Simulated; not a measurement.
## Pt: Pd on the Pt sites

Level of theory: DFT r2SCAN, scalar-relativistic, plane waves, PAW. Settings: 500 eV cutoff, 16×16×16 k-mesh, Gaussian smearing of 0.10 eV, no spin polarisation.

The relaxed crystal:

```
Pt
1.0
     0.00000    1.97394   -1.97394
     3.93745    0.00000    0.00000
    -1.96872   -3.93903   -1.96509
Pt
3
Direct
  0.33333 0.33333 0.66667
  0.66667 0.66667 0.33333
  0.00000 0.00000 0.00000
```

Pd takes some of the 3 Pt sites (atoms counted from 1 in the order above); cell and atoms are relaxed within the symmetry of each ordered start. The mixing energy is per mixed site over the two end members in this structure and cell, which needn't be the stable phases, so a gain doesn't show that the mixture is stable. These are small ordered cells, not random alloys.

Spin–orbit coupling is left out, which can shift energies with elements as heavy as these.

End members: Pt at 15.30 Å³/atom and Pd at 14.93 Å³/atom.

Task: Do Pt and Pd mix with a gain or a cost in energy here?

Result: With a gain in all cells computed: -24.5 meV/site at x = 0.333 (sites 2), -23.9 meV/site at x = 0.667 (sites 1 3).

Task: How well does Vegard's rule hold for the volume?

Result: The excess over the straight line is -0.30 % at x = 0.333, -0.31 % at x = 0.667.

Cost: 4 runs of about 10 core-minutes in all, on Intel Xeon 6975P-C (Granite Rapids) (shared hosts).